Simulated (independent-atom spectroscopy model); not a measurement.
X-ray reflectivity of Ti / GaAs

Model calculation of the specular X-ray reflectivity by Parratt recursion with Névot-Croce roughness and Henke factors; no beam divergence or background; θ is the grazing angle of incidence, not 2θ. Photon energy 8047.8 eV; layers from the top.

```csv
layer,density (g/cm³),thickness (nm),roughness of its top (nm)
Ti,3.92,6.67,0.69
GaAs,5.32,substrate,0.66
```

(θ (°), log₁₀ R): (0.100, -0.03), (0.150, -0.04), (0.200, -0.06), (0.250, -0.10), (0.300, -0.23), (0.350, -1.46), (0.400, -2.02), (0.450, -2.20), (0.500, -2.26), (0.550, -2.33), (0.600, -2.43), (0.650, -2.56), (0.700, -2.72), (0.750, -2.90), (0.800, -3.12), (0.850, -3.37), (0.900, -3.63), (0.950, -3.89), (1.000, -4.08), (1.050, -4.16), (1.100, -4.18), (1.150, -4.19), (1.200, -4.21), (1.250, -4.26), (1.300, -4.35), (1.350, -4.47), (1.400, -4.63), (1.450, -4.82), (1.500, -5.05), (1.550, -5.29), (1.600, -5.53), (1.650, -5.71), (1.700, -5.78), (1.750, -5.78), (1.800, -5.78), (1.850, -5.80), (1.900, -5.85), (1.950, -5.94), (2.000, -6.06), (2.050, -6.22), (2.100, -6.42), (2.150, -6.66), (2.200, -6.92), (2.250, -7.19), (2.300, -7.40), (2.350, -7.49), (2.400, -7.49), (2.450, -7.49), (2.500, -7.51), (2.550, -7.56), (2.600, -7.66), (2.650, -7.79), (2.700, -7.97), (2.750, -8.18), (2.800, -8.44), (2.850, -8.73)

The reflectivity stays below one half from 0.35° on. Away from its ends the grid shows no minima deeper than 0.02 in log₁₀ R, and log₁₀ R is -8.7 at 2.85°.
